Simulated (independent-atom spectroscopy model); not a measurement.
**X-ray reflectivity of Al₂O₃ / SiO₂ / ZnSe / HfN / Si**

Simulated: specular X-ray reflectivity by Parratt recursion with Névot-Croce roughness and Henke factors; no beam divergence or background; θ is the grazing angle of incidence, not 2θ. Photon energy 8047.8 eV; layers from the top.

```
layer  density (g/cm³)  thickness (nm)  roughness of its top (nm)
Al₂O₃             3.66            6.93                       0.56
 SiO₂             2.11            32.9                       0.34
 ZnSe             4.95            32.1                       0.26
  HfN            13.45            7.92                        0.7
   Si             2.33       substrate                       0.16
```

| θ (°) | log₁₀ R |
| --- | --- |
| 0.06 | 0.00 |
| 0.07 | 0.00 |
| 0.08 | 0.00 |
| 0.09 | 0.00 |
| 0.1 | 0.00 |
| 0.11 | 0.00 |
| 0.12 | -0.01 |
| 0.13 | -0.01 |
| 0.14 | -0.01 |
| 0.15 | -0.01 |
| 0.16 | -0.01 |
| 0.17 | -0.01 |
| 0.18 | -0.01 |
| 0.19 | -0.01 |
| 0.2 | -0.02 |
| 0.21 | -0.02 |
| 0.22 | -0.05 |
| 0.23 | -0.66 |
| 0.24 | -0.09 |
| 0.25 | -0.05 |
| 0.26 | -0.06 |
| 0.27 | -0.14 |
| 0.28 | -0.52 |
| 0.29 | -0.22 |
| 0.3 | -0.13 |
| 0.31 | -0.22 |
| 0.32 | -1.45 |
| 0.33 | -0.27 |
| 0.34 | -0.30 |
| 0.35 | -0.66 |
| 0.36 | -0.41 |
| 0.37 | -0.29 |
| 0.38 | -0.45 |
| 0.39 | -1.01 |
| 0.4 | -0.45 |
| 0.41 | -0.28 |
| 0.42 | -0.31 |
| 0.43 | -0.51 |
| 0.44 | -0.71 |
| 0.45 | -0.54 |
| 0.46 | -0.48 |
| 0.47 | -0.62 |
| 0.48 | -0.92 |
| 0.49 | -0.80 |
| 0.5 | -0.58 |
| 0.51 | -0.55 |
| 0.52 | -0.68 |
| 0.53 | -0.96 |
| 0.54 | -1.09 |
| 0.55 | -0.99 |
| 0.56 | -0.99 |
| 0.57 | -1.19 |
| 0.58 | -1.47 |
| 0.59 | -1.39 |
| 0.6 | -1.21 |
| 0.61 | -1.20 |
| 0.62 | -1.37 |
| 0.63 | -1.72 |
| 0.64 | -2.04 |
| 0.65 | -2.06 |

The reflectivity stays below one half from 0.42° on. Away from its ends the grid shows 9 minima deeper than 0.02 in log₁₀ R, and log₁₀ R is -2.1 at 0.65°.
